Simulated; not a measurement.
A starting guess for Tm:

```xyz
2
Lattice="3.5400 0.0000 0.0000 -1.7700 3.0657 0.0000 0.0000 0.0000 5.5578" Properties=species:S:1:pos:R:3 pbc="T T T"
Tm     0.0000     2.0438     4.1684
Tm     1.7700     1.0219     1.3895
```

Spin-polarised; directions of the starting spins, atom by atom: ↑ ↑.

Q: What pressure does LDA in a plane-wave PAW code find here?

A: -1.3 GPa.

Q: Cell and atoms are relaxed under the start's symmetry. What changes?

A: The volume shrinks by 5.8 % and the energy changes by -15 meV/atom; space group P6_3/mmc. Structure at the end of this first relaxation, on a coarse k-mesh:
```xyz
2
Lattice="3.4155 0.0000 0.0000 -1.7077 2.9579 0.0000 0.0000 0.0000 5.6247" Properties=species:S:1:pos:R:3 pbc="T T T"
Tm     0.0000     1.9719     4.2185
Tm     1.7077     0.9860     1.4062
```

The LDA relaxation kept the symmetry of its start. The runs shown start from the spins given; the last run of the workflow is ferromagnetic, chosen from 2 collinear starts compared on coarse meshes (ties went to the first, and starts can fall back to one state), not a proven ground state. Textbook magnetic order: modulated, then ferrimagnetic on cooling. The 4f shell is in the valence, and the state reached may lie above the lowest one. The program gave a warning on the electronic state, which may not be the lowest. No Hubbard U is applied. Scalar-relativistic: spin–orbit coupling is off unless named, which matters more the heavier the elements.

Potentials: the earlier of the program's two PAW sets. The files were generated under PBE; for other functionals the program regenerates the frozen cores, and for LDA and PBEsol the local potential too.
